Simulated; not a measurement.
Ti$_{2}$CO$_{2}$:
```xyz
5
Lattice="3.0294 0.0000 0.0000 -1.5147 2.6236 0.0000 0.0000 0.0000 35.0000" Properties=species:S:1:pos:R:3 pbc="T T F"
O      0.0000     1.7490    15.2870
Ti     1.5147     0.8745    16.1933
C      0.0000     0.0000    17.5000
Ti     0.0000     1.7490    18.8067
O      1.5147     0.8745    19.7130
```
Free-standing layer in the xy plane with vacuum along z and no interaction between images.

Relaxed with PBE.

Problem. Tabulate the total density of states from plane-wave PAW PBE.

Solution. States/eV per cell of 5 atoms, means over 0.25 eV bins, energy of the bin centre from the valence-band maximum.

```csv
E (eV),total
-7.85,0.00
-7.60,0.00
-7.35,0.00
-7.10,0.00
-6.85,0.00
-6.60,0.00
-6.35,0.41
-6.10,1.01
-5.85,2.27
-5.60,4.81
-5.35,5.66
-5.10,4.29
-4.85,5.04
-4.60,8.97
-4.35,7.31
-4.10,6.77
-3.85,1.46
-3.60,0.19
-3.35,1.63
-3.10,2.42
-2.85,2.76
-2.60,1.94
-2.35,1.99
-2.10,2.53
-1.85,3.65
-1.60,2.66
-1.35,1.33
-1.10,1.59
-0.85,0.74
-0.60,0.29
-0.35,0.20
-0.10,0.10
0.15,0.00
0.40,1.12
0.65,3.71
0.90,2.71
1.15,0.99
1.40,2.27
1.65,8.85
1.90,5.42
2.15,4.54
2.40,8.39
2.65,8.82
2.90,1.18
3.15,0.00
3.40,6.63
3.65,2.48
3.90,0.69
4.15,0.49
4.40,2.23
4.65,3.39
4.90,1.25
5.15,3.15
```

Space group P-3m1 (M2XT2 MXene (fcc sites)-type). The layer was typed in or built on a layer type; whether it exists free-standing was not checked. Symmetry was held in the PBE relaxation; whether a distortion lowers the energy is not shown. The run is not spin-polarised.

Potentials: the later of the program's two PAW sets.
